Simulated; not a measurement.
RbGdSe2 in space group R-3m (No. 166; Se on 6c, Gd on 3b, Rb on 3a) under volume change, plane-wave PAW PBE, shape and atoms relaxed at each volume.

```json
[
 {"V (Å³/atom)": "29.014", "E − E(relaxed) (meV/atom)": "32.6", "P (GPa)": "3.97", "gap on the k-mesh (eV)": "1.38"},
 {"V (Å³/atom)": "29.970", "E − E(relaxed) (meV/atom)": "13.6", "P (GPa)": "2.42", "gap on the k-mesh (eV)": "1.35"},
 {"V (Å³/atom)": "30.927", "E − E(relaxed) (meV/atom)": "3.2", "P (GPa)": "1.11", "gap on the k-mesh (eV)": "1.32"},
 {"V (Å³/atom)": "31.883", "E − E(relaxed) (meV/atom)": "0.0", "P (GPa)": "0.00", "gap on the k-mesh (eV)": "1.28"},
 {"V (Å³/atom)": "32.840", "E − E(relaxed) (meV/atom)": "2.9", "P (GPa)": "-0.94", "gap on the k-mesh (eV)": "1.25"},
 {"V (Å³/atom)": "33.796", "E − E(relaxed) (meV/atom)": "10.9", "P (GPa)": "-1.73", "gap on the k-mesh (eV)": "1.22"},
 {"V (Å³/atom)": "34.753", "E − E(relaxed) (meV/atom)": "23.2", "P (GPa)": "-2.40", "gap on the k-mesh (eV)": "1.19"}
]
```

Task: What does a third-order Birch–Murnaghan fit give for V₀, B₀ and B′?

Result: V₀ = 31.88 Å³/atom, B₀ = 33.9 GPa, B′ = 4.6.

Task: How does the gap respond to pressure near equilibrium?

Result: dE_g/d ln V ≈ -1.1 eV, so dE_g/dP = −(dE_g/d ln V)/B₀ ≈ 31 meV/GPa (for the gap sampled on this mesh).

The workflow started from an entry of the Crystallography Open Database (COD, 153 K). Its standing as an ambient phase is unchecked. The cell was relaxed with PBE under the symmetry of its start; whether a distortion lowers the energy is not shown. Magnetic state: ferromagnetic at every volume, which is not the lowest order found. Of 4 collinear orders compared on coarse meshes, two antiferromagnetic ones in doubled cells came out slightly lower in energy, with a wider gap (1.49 eV on the mesh, against 1.29 eV for the ferromagnet). The 4f shell is in the valence, and the state reached may lie above the lowest one. No Hubbard U is applied. Scalar-relativistic: spin–orbit coupling is off unless named, which matters more the heavier the elements.

Potentials: the later of the program's two PAW sets.
